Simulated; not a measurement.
Input file for the program:

Input:
```yaml
crystal:
  lattice:
    - [3.5327577118, 0.0, 0.0]
    - [-1.7663788559, 3.0594579238, 0.0]
    - [0.0, 0.0, 45.0]
  periodic: [true, true, false]
  atoms:
    - { symbol: P, position: [0.3333333333, 0.6666666667, 0.3951933654] }
    - { symbol: Si, position: [0.6666666667, 0.3333333333, 0.4173002499] }
    - { symbol: P, position: [0.6666666667, 0.3333333333, 0.4669250461] }
    - { symbol: Nb, position: [0.0, 0.0, 0.5] }
    - { symbol: P, position: [0.6666666667, 0.3333333333, 0.5330749539] }
    - { symbol: Si, position: [0.6666666667, 0.3333333333, 0.5826997501] }
    - { symbol: P, position: [0.3333333333, 0.6666666667, 0.6048066346] }
kpoints:
  mp_grid: { grid: [24, 24, 1] }
basis: { xc_grid: 2 }
hamiltonian:
  xc: pbe
  pseudopotentials: { kind: paw }
scf:
  occupations: { method: gaussian, width: 0.05 }
relax:
  f_tol: 0.002
  max_steps: 80
  cell: { stress_2d_tol: 0.01 }
output:
  eigenvalues: true
```

Output (shortened):

```
Pseudopotential: P, paw, valence charge 5
Pseudopotential: Si, paw, valence charge 4
Pseudopotential: Nb, paw, valence charge 13
Functional definition: PBE
Crystal: 7 atoms, lattice volume = 486.375 Å³
Basis set: ecut = 420 eV, 9433 PW (Γ), exchange–correlation on 48×48×640 points (8 copies of the dense FFT grid, shifted against one another)
Bands: 28, of which v1, the nominal top of the filled ones, is band 21 counted from 1 (20 counted from 0)
Symmetry: 12 space group operations
Space group: P-6m2 (ITA 187), of the structure as read, at distance tolerance 7.9e-5 Å
k-points: 61 of 576 (time reversal used)
SCF iter   1: F=—  HF=-8849.032182 eV  |F-HF|=—  |Δ(HF+E_count)|=         —  Δρ=2.51e-3  dr2=1.06e-1  ethr=1.77e-3  ⟨swp⟩=15.1  Hψ=15749  notcnv=0
preconditioner: auto → LDOS
SCF iter   2: F=—  HF=-8849.032582 eV  |F-HF|=—  |Δ(HF+E_count)|=   4.00e-4  Δρ=1.25e-3  dr2=3.33e-2  ethr=2.59e-4  ⟨swp⟩=4.7  Hψ=4212  notcnv=0  defer=105
SCF iter   3: F=—  HF=-8849.028621 eV  |F-HF|=—  |Δ(HF+E_count)|=   3.96e-3  Δρ=3.88e-4  dr2=4.04e-3  ethr=8.12e-5  ⟨swp⟩=3.2  Hψ=3568  notcnv=0  defer=105
SCF iter   4: F=—  HF=-8849.028086 eV  |F-HF|=—  |Δ(HF+E_count)|=   5.35e-4  Δρ=1.19e-4  dr2=8.50e-5  ethr=9.87e-6  ⟨swp⟩=2.8  Hψ=2874  notcnv=0  defer=105
SCF iter   5: F=—  HF=-8849.028196 eV  |F-HF|=—  |Δ(HF+E_count)|=   1.10e-4  Δρ=4.12e-5  dr2=4.51e-6  ethr=2.07e-7  ⟨swp⟩=3.4  Hψ=3910  notcnv=0  defer=105
SCF iter   6: F=—  HF=-8849.028208 eV  |F-HF|=—  |Δ(HF+E_count)|=   1.16e-5  Δρ=9.67e-6  dr2=4.19e-7  ethr=1.10e-8  ⟨swp⟩=3.0  Hψ=3333  notcnv=0  defer=105
SCF iter   7: F=-8849.028209 eV  HF=-8849.028209 eV  |F-HF|=6.94e-8  |Δ(HF+E_count)|=   7.75e-7  Δρ=2.64e-6  dr2=2.87e-8  ethr=2.44e-10  ⟨swp⟩=17.8  Hψ=12255  notcnv=0
SCF 1 converged in 7 iterations: F = -8849.028209 eV  dr2 = 2.87e-8
relax step   1: F+E_penalty+E_count = -8849.02820868 eV  Δ(F+E_penalty+E_count) = +0.000e0 eV  max|allowed force component| = 1.386e-2 eV/Å  Δτ_max = 0.0000 Å  P = +0.067 N/m  Ω = 486.375 Å³  fix = [c, alpha, beta]  reactions: c +0.000 N/m  (7 SCF iters, dr2 …
Crystal: 7 atoms, lattice volume = 486.715 Å³
iter 1 solved again at ethr=2.28e-8 eV; its pass at ethr=3.10e-3 eV (dr2=9.35e-6 eV) is discarded
SCF iter   1: F=—  HF=-8849.028185 eV  |F-HF|=—  |Δ(HF+E_count)|=         —  Δρ=3.42e-5  dr2=9.16e-6  ethr=2.28e-8  ⟨swp⟩=5.0  Hψ=15082  notcnv=0
preconditioner: auto → LDOS
SCF iter   2: F=—  HF=-8849.028220 eV  |F-HF|=—  |Δ(HF+E_count)|=   3.51e-5  Δρ=1.66e-5  dr2=2.92e-6  ethr=2.24e-8  ⟨swp⟩=2.1  Hψ=2740  notcnv=0
SCF iter   3: F=—  HF=-8849.028219 eV  |F-HF|=—  |Δ(HF+E_count)|=   8.22e-7  Δρ=3.47e-6  dr2=2.92e-7  ethr=7.11e-9  ⟨swp⟩=3.1  Hψ=3553  notcnv=0
SCF iter   4: F=—  HF=-8849.028219 eV  |F-HF|=—  |Δ(HF+E_count)|=   2.53e-8  Δρ=1.26e-6  dr2=2.33e-8  ethr=7.12e-10  ⟨swp⟩=3.1  Hψ=3242  notcnv=0
SCF iter   5: F=-8849.028219 eV  HF=-8849.028219 eV  |F-HF|=5.20e-9  |Δ(HF+E_count)|=   1.29e-8  Δρ=4.30e-7  dr2=1.15e-9  ethr=2.93e-11  ⟨swp⟩=8.8  Hψ=9242  notcnv=0
SCF 2 converged in 5 iterations: F = -8849.028219 eV  dr2 = 1.15e-9
relax step   2: F+E_penalty+E_count = -8849.02821889 eV  Δ(F+E_penalty+E_count) = -1.021e-5 eV  max|allowed force component| = 6.230e-3 eV/Å  Δτ_max = 0.0009 Å  P = -0.009 N/m  Ω = 486.715 Å³  energy of the carried Pulay correction = -1.195e-5 eV  fix = [c, …
Crystal: 7 atoms, lattice volume = 486.665 Å³
iter 1 solved again at ethr=9.48e-9 eV; its pass at ethr=3.10e-3 eV (dr2=3.89e-6 eV) is discarded
SCF iter   1: F=—  HF=-8849.028189 eV  |F-HF|=—  |Δ(HF+E_count)|=         —  Δρ=2.37e-5  dr2=4.46e-6  ethr=9.48e-9  ⟨swp⟩=4.0  Hψ=13730  notcnv=0
preconditioner: auto → LDOS
SCF iter   2: F=—  HF=-8849.028225 eV  |F-HF|=—  |Δ(HF+E_count)|=   3.62e-5  Δρ=1.31e-5  dr2=3.82e-6  ethr=9.48e-9  ⟨swp⟩=2.0  Hψ=2686  notcnv=0
SCF iter   3: F=—  HF=-8849.028225 eV  |F-HF|=—  |Δ(HF+E_count)|=   1.66e-7  Δρ=3.69e-6  dr2=2.75e-7  ethr=9.31e-9  ⟨swp⟩=3.2  Hψ=3234  notcnv=0
SCF iter   4: F=—  HF=-8849.028225 eV  |F-HF|=—  |Δ(HF+E_count)|=   5.29e-9  Δρ=1.17e-6  dr2=1.24e-8  ethr=6.72e-10  ⟨swp⟩=2.9  Hψ=3008  notcnv=0
SCF iter   5: F=-8849.028225 eV  HF=-8849.028225 eV  |F-HF|=6.77e-9  |Δ(HF+E_count)|=   8.80e-9  Δρ=3.69e-7  dr2=8.50e-10  ethr=5.92e-12  ⟨swp⟩=8.8  Hψ=9798  notcnv=0
SCF 3 converged in 5 iterations: F = -8849.028225 eV  dr2 = 8.50e-10
relax step   3: F+E_penalty+E_count = -8849.02822468 eV  Δ(F+E_penalty+E_count) = -5.793e-6 eV  max|allowed force component| = 2.708e-4 eV/Å  Δτ_max = 0.0008 Å  P = +0.000 N/m  Ω = 486.665 Å³  energy of the carried Pulay correction = -1.020e-5 eV  fix = [c, …
Crystal: 7 atoms, lattice volume = 486.665 Å³
iter 1 solved again at ethr=1.59e-7 eV; its pass at ethr=3.10e-3 eV (dr2=6.54e-5 eV) is discarded
SCF iter   1: F=—  HF=-8849.028129 eV  |F-HF|=—  |Δ(HF+E_count)|=         —  Δρ=1.58e-6  dr2=3.58e-9  ethr=1.59e-7  ⟨swp⟩=6.5  Hψ=24425  notcnv=0
preconditioner: auto → LDOS
SCF iter   2: F=—  HF=-8849.028234 eV  |F-HF|=—  |Δ(HF+E_count)|=   1.05e-4  Δρ=1.03e-6  dr2=1.05e-8  ethr=8.73e-12  ⟨swp⟩=6.2  Hψ=7359  notcnv=0
SCF iter   3: F=—  HF=-8849.028234 eV  |F-HF|=—  |Δ(HF+E_count)|=  5.09e-11  Δρ=5.02e-7  dr2=8.40e-10  ethr=8.73e-12  ⟨swp⟩=2.1  Hψ=2487  notcnv=0
SCF iter   4: F=—  HF=-8849.028234 eV  |F-HF|=—  |Δ(HF+E_count)|=   1.45e-7  Δρ=3.00e-7  dr2=5.34e-10  ethr=2.05e-12  ⟨swp⟩=3.3  Hψ=3446  notcnv=0
SCF iter   5: F=—  HF=-8849.028234 eV  |F-HF|=—  |Δ(HF+E_count)|=   1.42e-7  Δρ=3.13e-8  dr2=1.02e-11  ethr=1.30e-12  ⟨swp⟩=2.9  Hψ=3009  notcnv=0
SCF iter   6: F=—  HF=-8849.028234 eV  |F-HF|=—  |Δ(HF+E_count)|=   1.56e-9  Δρ=3.93e-8  dr2=6.18e-12  ethr=2.50e-14 (applied; sched 1.00e-12)  ⟨swp⟩=3.5  Hψ=4558  notcnv=0
SCF iter   7: F=-8849.028234 eV  HF=-8849.028234 eV  |F-HF|=2.24e-9  |Δ(HF+E_count)|=   3.84e-9  Δρ=1.16e-8  dr2=3.69e-13  ethr=1.00e-12  ⟨swp⟩=8.5  Hψ=11189  notcnv=0
SCF 4 converged in 7 iterations: F = -8849.028234 eV  dr2 = 3.69e-13
relax step   4: F+E_penalty+E_count = -8849.02823377 eV  Δ(F+E_penalty+E_count) = -9.094e-6 eV  max|allowed force component| = 2.764e-4 eV/Å  Δτ_max = 0.0000 Å  P = +0.001 N/m  Ω = 486.665 Å³  fix = [c, alpha, beta]  reactions: c +0.000 N/m  stress off target …
basis re-selected at this cell: Δ(F+E_penalty+E_count) = -9.094e-6 eV, ΔP = +0.000 N/m vs the last step
the relaxation is at rest under the 12 symmetry operations that the run kept from its start: a minimum is not shown …
SCF converged after 7 iterations
Free energy (F): -8849.028234 eV
Harris-Foulkes:  -8849.028234 eV  (|F-HF|=2.24e-9)
Internal energy: -8849.024988 eV  (E = F + TS)
E sigma→0 (E₀):  -8849.026611 eV
Entropy (-TS):   -0.003246 eV (-0.464 meV/atom)
Fermi energy:    -5.383296 eV
--- Per-component energies (eV) ---
  E_band       = -680.706718
  E_kinetic    = 757.305526
  E_local      = -111436.711090  (includes V_loc(G=0)·N_el)
  E_nonlocal   = 305.527245
  E_hartree    = 55192.632098
  E_xc         = -532.404154
  E_vxc        = -550.108572  (∫ρ·V_xc dr)
  E_paw        = -6375.961582  (= ΣΔE_a)
  E_vpaw       = -141.984109  (= ΣTr[D̂ρ^β])
  E_aug_tail   = 0.000033  (compensation charges beyond the density's cutoff)
  E_ewald      = 53240.586937
  E_smearing   = -0.003246  (= −TS)
  E_closure    = 0.000000  (closes the sum)
  Σ components = -8849.028234   (vs F -8849.028234, Δ=0.00e0)
  [band-id]    e_kinetic+e_local+e_nonlocal+2·e_hartree+e_vxc+e_vpaw+e_augmentation_tail = -680.706772   (vs E_band -680.706718, Δ=-5.37e-5)
--- Forces (eV/Å), atoms counted from 1 ---
  atom   1  P      0.00000000     0.00000000    -0.00000819
  atom   2  Si     0.00000000     0.00000000     0.00027644
  atom   3  P      0.00000000     0.00000000     0.00001338
  atom   4  Nb     0.00000000     0.00000000     0.00000000
  atom   5  P      0.00000000     0.00000000    -0.00001338
  atom   6  Si     0.00000000     0.00000000    -0.00027644
  atom   7  P      0.00000000     0.00000000     0.00000819
  max |Σ_I F_I| component: 2.78e-16 eV/Å
--- 2D stress c σ (N/m, compression-positive) ---
        0.000639       0.000000       0.000000
        0.000000       0.000639       0.000000
        0.000000       0.000000       0.000000
  P = ½ c Tr σ = 0.0006 N/m
--- Band table (eV; the first three rows and the last of 61) ---
  k-point 0: bands = ["-59.9700", "-36.0274", "-36.0274", "-36.0073", "-18.6506", "-18.5981", "-16.7699", "-15.5394", "-12.0152", "-10.1915", "-8.2443", "-7.3400", "-7.3400", "-6.5685", "-6.5685", "-6.4548", "-6.4548", "-6.3486", "-5.9582", "-5.9582", …
  k-point 1: bands = ["-59.9697", "-36.0312", "-36.0283", "-36.0066", "-18.6275", "-18.5753", "-16.7490", "-15.5294", "-11.9976", "-10.1873", "-8.2280", "-7.4041", "-7.3217", "-6.7612", "-6.6432", "-6.6193", "-6.4984", "-6.3873", "-5.9875", "-5.9537", …
  k-point 2: bands = ["-59.9689", "-36.0423", "-36.0308", "-36.0046", "-18.5585", "-18.5068", "-16.6870", "-15.4998", "-11.9466", "-10.1775", "-8.1859", "-7.6017", "-7.2722", "-7.2397", "-7.0813", "-6.7577", "-6.6128", "-6.4867", "-6.0727", "-5.9713", …
  k-point 60: bands = ["-59.9511", "-36.1968", "-36.1617", "-35.9615", "-15.6149", "-15.4818", "-15.4814", "-15.3523", "-13.2156", "-12.8678", "-10.7098", "-10.6679", "-9.6884", "-9.2859", "-8.5560", "-8.5468", "-8.4270", "-7.0354", "-6.9582", "-6.7972", …
--- Relaxed structure (3 steps of the walk, 3 accepted, 1 SCFs on fresh bases) ---
  F+E_penalty+E_count = -8849.02823377 eV   max|allowed force component| = 2.764e-4 eV/Å   (the final SCF, on the basis selected at the relaxed cell)
  cell:  # Å, volume = 486.6650 Å³
    - [3.5338122662906324, 0.0, -4.971164076685371e-83]
    - [-1.7669061331453162, 3.0603711948127468, -4.3192767376183975e-83]
    - [-6.332231126547065e-82, -1.0008918329433964e-81, 45.0]
  atoms:
    - { symbol: P, position: [0.3333333333333333, 0.6666666666666667, 0.39519624688353405] }
    - { symbol: Si, position: [0.6666666666666666, 0.33333333333333326, 0.4172838882635199] }
    - { symbol: P, position: [0.6666666666666666, 0.33333333333333326, 0.466931981113607] }
    - { symbol: Nb, position: [-5.286776307823467e-17, -4.758098676895717e-17, 0.5] }
    - { symbol: P, position: [0.6666666666666666, 0.33333333333333326, 0.5330680188863931] }
    - { symbol: Si, position: [0.6666666666666666, 0.33333333333333326, 0.5827161117364801] }
    - { symbol: P, position: [0.3333333333333333, 0.6666666666666667, 0.604803753116466] }
```

Cost: roughly 9 core-minutes on shared cores.

The layer was typed in or built on a layer type; whether it exists free-standing was not checked. Symmetry was held in the PBE relaxation; its stability against distortions is not shown here. No spin polarisation was allowed. Scalar-relativistic: spin–orbit coupling is off unless named, which matters more the heavier the elements.

Potentials: the later of the program's two PAW sets.

The program is a plane-wave DFT code.
